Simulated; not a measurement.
Input:

ZrS$_{2}$:
```
CELL_PARAMETERS angstrom
      3.68035     0.00000     0.00000
     -1.84018     3.18728     0.00000
      0.00000     0.00000     5.93342
ATOMIC_POSITIONS crystal
  Zr 0.00000 0.00000 0.00000
  S  0.33333 0.66667 0.24241
  S  0.66667 0.33333 0.75759
```

This is the r²SCAN+D4-relaxed structure.

**Question.** All from r²SCAN+D4 (plane waves, PAW), unless another level is named. Give the Bader charges.

**Answer.** Zr +2.20, S -1.10 e.

Space group P-3m1 (CdI2 type). The cell was relaxed with r²SCAN+D4 under the symmetry of its start. The run is not spin-polarised.

Potentials: the later of the program's two PAW sets.
